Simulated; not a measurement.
Input file for the unnamed code:

Unnamed-code input:
```yaml
crystal:
  lattice:
    - [0.0, 1.96, 1.96]
    - [1.96, 0.0, 1.96]
    - [1.96, 1.96, 0.0]
  atoms:
    - { symbol: Pt, position: [0.0, 0.0, 0.0] }
kpoints:
  mp_grid: { grid: [14, 14, 14] }
basis: { xc_grid: 2 }
hamiltonian:
  xc: pbe
  dispersion: d3bj
  pseudopotentials: { paw: { folder: ./paw }, kind: paw }
scf:
  occupations: { method: gaussian, width: 0.1 }
relax:
  f_tol: 0.02
  max_steps: 150
  cell: {}
output: { eigenvalues: true }
```

Output (shortened):

```
Relaxation: its limit of steps is 150 (relax.max_steps)
Pseudopotentials: kind: paw
Pseudopotential: Pt, paw, valence charge 18
Functional definition: PBE
Crystal: 1 atoms, lattice volume = 15.059 Å³
Basis set: ecut = 420 eV, 283 PW (Γ), exchange–correlation on 40×40×40 points (8 copies of the dense FFT grid, shifted against one another)
Bands: 13, of which v1, the nominal top of the filled ones, is band 9 counted from 1 (8 counted from 0)
Symmetry: 48 space group operations
Space group: Fm-3m (ITA 225), of the structure as read, at distance tolerance 2.5e-5 Å
k-points: 104 of 2744
Initial density: superposition of atomic densities (chi_scale 0.1, normalization cell)
Initial wavefunctions: pseudopotential atomic-orbital guess
Eigensolver: davidson
Functional: x = pbe(κ = 0.804, μ = 0.2195149727645171), c = pbe(β = 0.06672455060314922)
SCF iter   1: F=—  HF=-12525.812734 eV  |F-HF|=—  |Δ(HF+E_count)|=         —  Δρ=8.60e-2  dr2=1.05e0  ethr=3.10e-3  ⟨swp⟩=5.0  Hψ=6964  notcnv=0
all-band conjugate gradients solve this SCF's bands
preconditioner: auto → none
SCF iter   2: F=—  HF=-12525.539014 eV  |F-HF|=—  |Δ(HF+E_count)|=   2.74e-1  Δρ=4.03e-2  dr2=2.14e-1  ethr=3.10e-3  ⟨swp⟩=2.0  Hψ=2567  notcnv=0  defer=5
SCF iter   3: F=—  HF=-12525.480828 eV  |F-HF|=—  |Δ(HF+E_count)|=   5.82e-2  Δρ=4.93e-3  dr2=1.36e-3  ethr=1.19e-3  ⟨swp⟩=2.1  Hψ=2209  notcnv=0  defer=5
SCF iter   4: F=—  HF=-12525.481849 eV  |F-HF|=—  |Δ(HF+E_count)|=   1.02e-3  Δρ=1.80e-4  dr2=1.18e-6  ethr=7.54e-6  ⟨swp⟩=2.3  Hψ=2404  notcnv=0  defer=5
SCF iter   5: F=—  HF=-12525.481852 eV  |F-HF|=—  |Δ(HF+E_count)|=   2.85e-6  Δρ=7.38e-5  dr2=6.79e-7  ethr=5.56e-10  ⟨swp⟩=6.6  Hψ=6748  notcnv=0
SCF iter   6: F=-12525.481852 eV  HF=-12525.481852 eV  |F-HF|=6.29e-10  |Δ(HF+E_count)|=   2.15e-7  Δρ=3.11e-6  dr2=1.10e-9  ethr=5.56e-10  ⟨swp⟩=2.9  Hψ=5016  notcnv=0
SCF 1 converged in 6 iterations: F = -12525.481852 eV  dr2 = 1.10e-9
relax step   1: F+E_penalty+E_count = -12525.48185204 eV  Δ(F+E_penalty+E_count) = +0.000e0 eV  max|allowed force component| = 0.000e0 eV/Å  Δτ_max = 0.0000 Å  P = +1.653 GPa  Ω = 15.059 Å³  (6 SCF iters, dr2 threshold 1.00e-7 eV, accepted)
density extrapolation: transplant  |δρ|_rms = 5.095e-2 e/Å³  SAD shift = 2.546e-2 e/Å³
Crystal: 1 atoms, lattice volume = 15.303 Å³
Basis set: ecut = 420 eV, 307 PW (Γ), exchange–correlation on 40×40×40 points (8 copies of the dense FFT grid, shifted against one another)
Initial density: handed on by an earlier stage of this run
Initial wavefunctions: those handed on with the density
iter 1 solved again at ethr=5.01e-7 eV; its pass at ethr=3.10e-3 eV (dr2=9.01e-5 eV) is discarded
SCF iter   1: F=—  HF=-12525.480837 eV  |F-HF|=—  |Δ(HF+E_count)|=         —  Δρ=1.07e-3  dr2=1.04e-4  ethr=5.01e-7  ⟨swp⟩=1.1  Hψ=9002  notcnv=0
preconditioner: auto → none
SCF iter   2: F=—  HF=-12525.480827 eV  |F-HF|=—  |Δ(HF+E_count)|=   1.04e-5  Δρ=5.19e-4  dr2=1.33e-5  ethr=5.01e-7  ⟨swp⟩=2.1  Hψ=1812  notcnv=0
SCF iter   3: F=—  HF=-12525.480829 eV  |F-HF|=—  |Δ(HF+E_count)|=   2.36e-6  Δρ=1.71e-4  dr2=2.07e-6  ethr=7.40e-8  ⟨swp⟩=2.0  Hψ=2300  notcnv=0
SCF iter   4: F=-12525.480830 eV  HF=-12525.480830 eV  |F-HF|=5.08e-9  |Δ(HF+E_count)|=   4.12e-7  Δρ=1.41e-5  dr2=7.48e-9  ethr=5.56e-10  ⟨swp⟩=3.0  Hψ=4958  notcnv=0
SCF 2 converged in 4 iterations: F = -12525.480830 eV  dr2 = 7.48e-9
relax step   2: F+E_penalty+E_count = -12525.48082975 eV  Δ(F+E_penalty+E_count) = +1.022e-3 eV  max|allowed force component| = 0.000e0 eV/Å  Δτ_max = 0.0000 Å  P = -2.750 GPa  Ω = 15.303 Å³  energy of the carried Pulay correction = -1.279e-4 eV  (4 SCF iters, dr2 threshold 1.00e-7 eV, rejected (line search))
density extrapolation: transplant  |δρ|_rms = 5.022e-2 e/Å³  SAD shift = 1.592e-2 e/Å³
Crystal: 1 atoms, lattice volume = 15.150 Å³
iter 1 solved again at ethr=1.85e-7 eV; its pass at ethr=3.10e-3 eV (dr2=3.33e-5 eV) is discarded
SCF iter   1: F=—  HF=-12525.482259 eV  |F-HF|=—  |Δ(HF+E_count)|=         —  Δρ=6.74e-4  dr2=4.17e-5  ethr=1.85e-7  ⟨swp⟩=2.0  Hψ=8932  notcnv=0
preconditioner: auto → none
SCF iter   2: F=—  HF=-12525.482256 eV  |F-HF|=—  |Δ(HF+E_count)|=   3.88e-6  Δρ=3.26e-4  dr2=5.24e-6  ethr=1.85e-7  ⟨swp⟩=2.0  Hψ=1845  notcnv=0
SCF iter   3: F=—  HF=-12525.482257 eV  |F-HF|=—  |Δ(HF+E_count)|=   1.51e-6  Δρ=1.13e-4  dr2=8.13e-7  ethr=2.91e-8  ⟨swp⟩=2.1  Hψ=2304  notcnv=0
SCF iter   4: F=—  HF=-12525.482259 eV  |F-HF|=—  |Δ(HF+E_count)|=   1.48e-6  Δρ=7.94e-6  dr2=2.42e-9  ethr=4.52e-9  ⟨swp⟩=2.0  Hψ=1833  notcnv=0
SCF iter   5: F=—  HF=-12525.482259 eV  |F-HF|=—  |Δ(HF+E_count)|=   2.70e-9  Δρ=7.37e-7  dr2=2.56e-11  ethr=1.34e-11  ⟨swp⟩=2.8  Hψ=2483  notcnv=0
SCF iter   6: F=-12525.482259 eV  HF=-12525.482259 eV  |F-HF|=1.82e-12  |Δ(HF+E_count)|=  1.46e-11  Δρ=2.61e-8  dr2=3.61e-14  ethr=1.00e-12  ⟨swp⟩=5.0  Hψ=5046  notcnv=0
SCF 3 converged in 6 iterations: F = -12525.482259 eV  dr2 = 3.61e-14
relax step   3: F+E_penalty+E_count = -12525.48225861 eV  Δ(F+E_penalty+E_count) = -4.066e-4 eV  max|allowed force component| = 0.000e0 eV/Å  Δτ_max = 0.0000 Å  P = -0.037 GPa  Ω = 15.150 Å³  energy of the carried Pulay correction = -4.778e-5 eV  (6 SCF iters, accepted)
Crystal: 1 atoms, lattice volume = 15.150 Å³
Initial wavefunctions: pseudopotential atomic-orbital guess (no wavefunctions were taken with the density)
iter 1 solved again at ethr=5.11e-8 eV; its pass at ethr=3.10e-3 eV (dr2=9.20e-6 eV) is discarded
SCF iter   1: F=—  HF=-12525.482258 eV  |F-HF|=—  |Δ(HF+E_count)|=         —  Δρ=3.82e-4  dr2=4.64e-7  ethr=5.11e-8  ⟨swp⟩=3.0  Hψ=10657  notcnv=0
preconditioner: auto → none
SCF iter   2: F=—  HF=-12525.482296 eV  |F-HF|=—  |Δ(HF+E_count)|=   3.75e-5  Δρ=1.91e-4  dr2=1.15e-7  ethr=2.58e-9  ⟨swp⟩=1.0  Hψ=1355  notcnv=0
SCF iter   3: F=—  HF=-12525.482308 eV  |F-HF|=—  |Δ(HF+E_count)|=   1.24e-5  Δρ=9.40e-7  dr2=8.12e-11  ethr=6.40e-10  ⟨swp⟩=1.0  Hψ=1352  notcnv=0
SCF iter   4: F=—  HF=-12525.482308 eV  |F-HF|=—  |Δ(HF+E_count)|=  1.64e-11  Δρ=3.35e-7  dr2=1.66e-11  ethr=1.00e-12  ⟨swp⟩=5.2  Hψ=5204  notcnv=0
SCF iter   5: F=-12525.482308 eV  HF=-12525.482308 eV  |F-HF|=0.00e0  |Δ(HF+E_count)|=  9.09e-12  Δρ=7.59e-8  dr2=7.17e-13  ethr=1.00e-12  ⟨swp⟩=5.0  Hψ=4919  notcnv=0
SCF 4 converged in 5 iterations: F = -12525.482308 eV  dr2 = 7.17e-13
relax step   4: F+E_penalty+E_count = -12525.48230799 eV  Δ(F+E_penalty+E_count) = -4.938e-5 eV  max|allowed force component| = 0.000e0 eV/Å  Δτ_max = 0.0000 Å  P = -0.041 GPa  Ω = 15.150 Å³  stress off target by 4.14e-2 GPa  SCF on the basis re-selected at this cell (its energy is not comparable with the rows above)  (5 SCF iters)
basis re-selected at this cell: Δ(F+E_penalty+E_count) = -4.938e-5 eV, ΔP = -0.005 GPa vs the last step
SCF converged after 5 iterations
Stability not checked (too_few_readings)
Free energy (F): -12525.482308 eV
Harris-Foulkes:  -12525.482308 eV  (|F-HF|=0.00e0)
Internal energy: -12525.474048 eV  (E = F + TS)
E sigma→0 (E₀):  -12525.478178 eV
Entropy (-TS):   -0.008260 eV (-8.260 meV/atom)
Fermi energy:    23.245086 eV
--- Per-component energies (eV) ---
  E_band       = -130.694613
  E_kinetic    = 597.208998
  E_local      = -1430.230826  (includes V_loc(G=0)·N_el)
  E_nonlocal   = 203.807418
  E_hartree    = 543.837809
  E_xc         = -232.542164
  E_vxc        = -271.685033  (∫ρ·V_xc dr)
  E_paw        = -9483.844175  (= ΣΔE_a)
  E_vpaw       = -317.471848  (= ΣTr[D̂ρ^β])
  E_aug_tail   = 0.001093  (compensation charges beyond the density's cutoff)
  E_ewald      = -2722.936417
  E_disp       = -0.775784  (pairwise vdW)
  E_smearing   = -0.008260  (= −TS)
  E_closure    = 0.000000  (closes the sum)
  Σ components = -12525.482308   (vs F -12525.482308, Δ=0.00e0)
  [band-id]    e_kinetic+e_local+e_nonlocal+2·e_hartree+e_vxc+e_vpaw+e_augmentation_tail = -130.694579   (vs E_band -130.694613, Δ=3.40e-5)
--- Forces (eV/Å), atoms counted from 1 ---
  atom   1  Pt     0.00000000     0.00000000     0.00000000
  max |Σ_I F_I| component: 0.0 eV/Å
--- Stress (GPa, compression-positive) ---
       -0.041413       0.000000       0.000000
        0.000000      -0.041413       0.000000
        0.000000       0.000000      -0.041413
  P = ⅓ Tr σ = -0.0414 GPa (-0.414 kbar)
  The stress holds the Pulay correction. Without it, at fixed plane waves, as pw.x and ABINIT print it: P = -0.1241 GPa
  The stress includes an estimate of the error left by incomplete SCF convergence (largest component -0.0001 GPa).
--- Band table (eV; the first three rows and the last of 104) ---
  k-point 0: bands = ["-75.3037", "-29.2276", "-29.2276", "-29.2276", "13.0729", "19.4844", "19.4844", "19.4844", "21.6318", "21.6318", "37.9009", "42.8137", "42.8137"]
  k-point 1: bands = ["-75.3021", "-29.2513", "-29.2310", "-29.2310", "13.2778", "19.3949", "19.5651", "19.5651", "21.5878", "21.5878", "38.2126", "41.7858", "43.1218"]
  k-point 2: bands = ["-75.2976", "-29.3172", "-29.2405", "-29.2405", "13.8595", "19.1911", "19.7526", "19.7526", "21.5233", "21.5233", "38.9904", "39.8544", "43.9968"]
  k-point 103: bands = ["-75.2605", "-29.5671", "-29.5080", "-29.4069", "17.5187", "18.1891", "19.3344", "21.4003", "23.7518", "30.3991", "30.5932", "32.3554", "35.2577"]
  band table: 13 of 13 bands, residual norms ≤ 1.0e-3 eV
--- Relaxed structure (3 steps of the walk, 2 accepted, 1 SCFs on fresh bases) ---
  F+E_penalty+E_count = -12525.48230799 eV   max|allowed force component| = 0.000e0 eV/Å   (the final SCF, on the basis selected at the relaxed cell)
to start a new deck from the relaxed geometry:
  cell:  # Å, volume = 15.1498 Å³
    - [0.0, 1.963928143534624, 1.963928143534624]
    - [1.963928143534624, 0.0, 1.963928143534624]
    - [1.963928143534624, 1.963928143534624, 0.0]
  atoms:
    - { symbol: Pt, position: [0.0, 0.0, 0.0] }
```

Cost: roughly 7 core-seconds on shared cores.

The cell was relaxed with PBE+D3(BJ) under the symmetry of its start. The run is not spin-polarised. The pairwise dispersion correction was not fitted to metals. Scalar-relativistic: spin–orbit coupling is off unless named, which matters more the heavier the elements.

Potentials: the earlier of the program's two PAW sets.

The unnamed code is a plane-wave DFT program.
